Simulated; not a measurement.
BaAg₂As₂ under pressure

The calculation used DFT PBEsol, scalar-relativistic, plane waves, PAW. Settings: 420 eV cutoff, 12×12×12 k-mesh, Gaussian smearing of 0.10 eV, no spin polarisation.

Reference structure (relaxed):

```xyz
5
Lattice="-2.2427 2.2427 5.6018 2.2427 -2.2427 5.6018 2.2427 2.2427 -5.6018" Properties=species:S:1:pos:R:3 pbc="T T T"
Ba    0.0000    0.0000    0.0000
Ag    0.0000    2.2427    2.8009
Ag    2.2427    0.0000    2.8009
As    0.0000    0.0000    4.2915
As    0.0000    0.0000    6.9122
```

Cell and atoms are relaxed at each pressure within the symmetry of the start, at zero temperature, so transitions that lower the symmetry aren't seen. The k-mesh given is that at zero pressure and may differ at others. a, b and c are the lengths of the cell vectors above. ΔH is E + PV over the energy at zero pressure.

```csv
P (GPa),V (Å³/atom),V/V0,a (Å),b (Å),c (Å),α (°),β (°),γ (°),ΔH (eV/atom)
-3,23.69,1.051,6.534,6.534,6.534,139.1,139.1,59.2,-0.432
0,22.54,1.000,6.437,6.437,6.437,139.2,139.2,59.0,0.000
3,21.65,0.961,6.359,6.359,6.359,139.3,139.3,58.9,0.413
8,20.51,0.910,6.248,6.248,6.248,139.3,139.3,58.9,1.071
15,?,?,?,?,?,?,?,?,?
30,?,?,?,?,?,?,?,?,?
60,15.60,0.692,5.731,5.731,5.731,139.7,139.7,58.3,6.754
```

What stands in the row for 15 GPa?

V 19.33 Å³/atom; V/V0 0.857; a 6.128 Å; b 6.128 Å; c 6.128 Å; α 139.4 °; β 139.4 °; γ 58.8 °; ΔH 1.940 eV/atom.

What stands in the row for 30 GPa?

V 17.62 Å³/atom; V/V0 0.782; a 5.947 Å; b 5.947 Å; c 5.947 Å; α 139.4 °; β 139.4 °; γ 58.7 °; ΔH 3.663 eV/atom.

Timing: 7 of the runs behind this (inputs of 5 atoms) needed 3.1 to 9.9 min of wall time each (median 3.4 min), on one thread of Arm Neoverse N1 or Arm Neoverse V2. Among them: PBEsol cell relaxation, 9.9 min. Launch command: `dft run input.yaml --threads 1 --pin off --max-ram 2560MiB --backend cpu --events-out ev --progress --plain --runs-dir out`. The hosts were shared with other jobs. The program was a development build.
